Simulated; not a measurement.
TiPbO3 (tetragonal-perovskite type, space group P4mm)

```yaml
crystal:
  lattice:
    - [3.84262, 0.00000, 0.00000]
    - [0.00000, 3.84262, 0.00000]
    - [0.00000, 0.00000, 4.48585]
  atoms:
    - { symbol: Ti, position: [0.50000, 0.50000, 0.47505] }
    - { symbol: Pb, position: [0.00000, 0.00000, 0.02357] }
    - { symbol: O, position: [0.50000, 0.50000, 0.86318] }
    - { symbol: O, position: [0.50000, 0.00000, 0.37210] }
    - { symbol: O, position: [0.00000, 0.50000, 0.37210] }
```

The slice is a (001) plane (indices of the conventional cell) through the point (0.000, 0.500, 0.372) (fractional), spanned by u = [100] and v = [010] in vectors of this cell: u (3.84 Å) and v (3.84 Å, at 90° to u). It covers one period; positions are fractions (u, v).

Calculation: r2SCAN (plane waves to 500 eV, PAW, scalar-relativistic). k mesh 9×9×8. These are valence fields of a PAW run, semicore shells included where kept as valence: close to a nucleus they are smooth pseudo fields. Spin-orbit coupling is left out, though Pb is heavy. The PAW data are the program's earlier set. TiPbO3 is run without spin polarisation. TiPbO3 was relaxed with its symmetry unable to fall.

Three fields on this plane, each scaled to ten steps between its own extremes (0 low, 9 high; the total valence density on a logarithmic scale, the potential cut 8 eV below its top; x marks points blanked near nuclei; v = 0 in the bottom row):

Map A
```
|xxxxxx10000xxxxxxx00001xxxxx|
|xxxxx210000xxxxxxx000012xxxx|
|xxxxx3100000xxxxx0000013xxxx|
|xxxx521000000000000000125xxx|
|xx9632100000000000000012369x|
|7753210000000000000000012357|
|3322100000000000000000001223|
|1111000001111111111100000111|
|0000000012232xxx232210000000|
|00000001235xxxxxxx5321000000|
|0000001236xxxxxxxxx632100000|
|0000001259xxxxxxxxx952100000|
|000000137xxxxxxxxxxx73100000|
|000000137xxxxxxxxxxx73100000|
|000000137xxxxxxxxxxx73100000|
|0000001259xxxxxxxxx952100000|
|0000001236xxxxxxxxx632100000|
|00000001235xxxxxxx5321000000|
|0000000012232xxx232210000000|
|1111000001111111111100000111|
|3322100000000000000000001223|
|7753210000000000000000012357|
|xx9632100000000000000012369x|
|xxxx521000000000000000125xxx|
|xxxxx3100000xxxxx0000013xxxx|
|xxxxx210000xxxxxxx000012xxxx|
|xxxxxx10000xxxxxxx00001xxxxx|
|xxxxxx10000xxxxxxx00001xxxxx|
```

Map B
```
|xxxxxx72126xxxxxxx62127xxxxx|
|xxxxx972014xxxxxxx410279xxxx|
|xxxxx9620135xxxxx5310269xxxx|
|xxxx985100134666431001589xxx|
|xx9986310001123211000136899x|
|9987631000000111000000136789|
|7765310001122232221100013567|
|4332100013567777765310001233|
|1110000136899xxx998631000011|
|00000013689xxxxxxx9863100000|
|0000002579xxxxxxxxx975200000|
|0000013689xxxxxxxxx986310000|
|000001379xxxxxxxxxxx97310000|
|000001479xxxxxxxxxxx97410000|
|000001379xxxxxxxxxxx97310000|
|0000013689xxxxxxxxx986310000|
|0000002579xxxxxxxxx975200000|
|00000013689xxxxxxx9863100000|
|1110000136899xxx998631000011|
|4332100013567777765310001233|
|7765310001122232221100013567|
|9987631000000111000000136789|
|xx9986310001123211000136899x|
|xxxx985100134666431001589xxx|
|xxxxx9620135xxxxx5310269xxxx|
|xxxxx972014xxxxxxx410279xxxx|
|xxxxxx72126xxxxxxx62127xxxxx|
|xxxxxx73136xxxxxxx63137xxxxx|
```

Map C
```
|xxxxxx76679xxxxxxx97667xxxxx|
|xxxxx876678xxxxxxx876678xxxx|
|xxxxx7655679xxxxx9765567xxxx|
|xxxx865444678999876444568xxx|
|xx8765433446778776443345678x|
|7765543333456666654333345567|
|5544332233456666654332233445|
|3332222234567777765432222233|
|2221112345678xxx876543211122|
|11111123568xxxxxxx8653211111|
|0000112457xxxxxxxxx754211000|
|0000123468xxxxxxxxx864321000|
|000012357xxxxxxxxxxx75321000|
|000012357xxxxxxxxxxx75321000|
|000012357xxxxxxxxxxx75321000|
|0000123468xxxxxxxxx864321000|
|0000112457xxxxxxxxx754211000|
|11111123568xxxxxxx8653211111|
|2221112345678xxx876543211122|
|3332222234567777765432222233|
|5544332233456666654332233445|
|7765543333456666654333345567|
|xx8765433446778776443345678x|
|xxxx865444678999876444568xxx|
|xxxxx7655679xxxxx9765567xxxx|
|xxxxx876678xxxxxxx876678xxxx|
|xxxxxx76679xxxxxxx97667xxxxx|
|xxxxxx76689xxxxxxx98667xxxxx|
```

### Question
Assign the maps to these fields: density of the highest valence band (whole band, smooth part); electron localisation function (ELF); valence electron density.

### Answer
A is the density of the highest valence band (whole band, smooth part); B is the electron localisation function (ELF); C is the valence electron density.
